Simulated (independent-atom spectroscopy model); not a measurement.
Electron backscattering and penetration of Nd₂CuO₄

Material: Nd₂CuO₄, density 7.295 g/cm³ (from a cell in the Crystallography Open Database). Simulated by single-scattering Monte Carlo in a thick homogeneous target (6000 tracks per energy, so values carry statistical noise): Dirac partial-wave elastic cross sections of free atoms and continuous slowing down by the Joy-Luo formula, without straggling or secondary electrons. Tracks are followed down to 3 % of the beam energy or 100 eV, whichever is larger.

Beam tilt 60° from the normal.

```tsv
beam (keV)	backscatter coefficient	mean exit energy / beam energy	depth holding 99 % of tracks (nm)	median deposition depth (nm)	radius holding 90 % of exits (nm)
20	0.55	0.80	1200	310	680
25	0.57	0.81	1700	440	950
30	0.56	0.81	2300	600	1300
```

Run: 2.1 s of CPU time on 1 thread of Intel(R) Xeon(R) Processor @ 2.60GHz (shared host), peak memory 0.87 GiB.
